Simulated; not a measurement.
CuIr$_{2}$S$_{4}$ (spinel, Fd-3m) at seven volumes, the unnamed program at the PBEsol level (PAW), atoms relaxed in a fixed cubic cell at each. One row is withheld.

```csv
V (Å³/atom),P (GPa)
15.210,15.75
15.712,9.47
16.213,4.27
16.715,-0.01
17.216,-3.56
17.717,?
18.219,-8.81
```

Task: Fit the shown pressures and predict the withheld one.

Result: Third-order Birch–Murnaghan: P = (3/2)B₀(x^(7/2) − x^(5/2))[1 + (3/4)(B′ − 4)(x − 1)] with x = (V₀/V)^(2/3). Least squares on the six rows gives V₀ = 16.713 Å³/atom, B₀ = 129.3 GPa, B′ = 5.45. At V = 17.717, x = 0.9619 and P = -6.43 GPa. The run itself gave -6.45 GPa.

The workflow started from a Materials Project entry (that database holds measured and hypothetical structures alike); the Crystallography Open Database files this formula in space group No. 227, but the cells were not matched. Its standing as an ambient phase is unchecked. Symmetry was held in the PBEsol relaxation; whether a distortion lowers the energy is not shown. The run is not spin-polarised. Scalar-relativistic: spin–orbit coupling is off unless named, which matters more the heavier the elements.

Potentials: the later of the program's two PAW sets.
